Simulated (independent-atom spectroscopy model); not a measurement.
## Electron backscattering and penetration of AgSnF₆

Material: AgSnF₆, density 4.8 g/cm³ (from a cell in the Crystallography Open Database). Monte Carlo simulation with 6000 electron tracks, free-atom Dirac elastic cross sections and the Joy-Luo stopping power; no straggling, secondaries or channelling.

Input settings:

```yaml
task: "sem"
elements: ["Ag", "Sn", "F"]
counts: [1, 1, 6]
density: 4.8   # g/cm^3
beam_energy: [3, 7, 50]   # keV
tilt: 70   # deg
```

Beam tilt 70° from the normal.

```
beam (keV)  backscatter coefficient  mean exit energy / beam energy  depth holding 99 % of tracks (nm)  median deposition depth (nm)  radius holding 90 % of exits (nm)
         3                     0.54                            0.76                                 80                            17                                 53
         7                     0.57                            0.79                                300                            69                                190
        50                     0.60                            0.83                               7900                          2000                               4600
```

Run: 1.1 s of CPU time on 1 thread of Intel(R) Xeon(R) Processor @ 2.60GHz (shared host), peak memory 0.87 GiB.
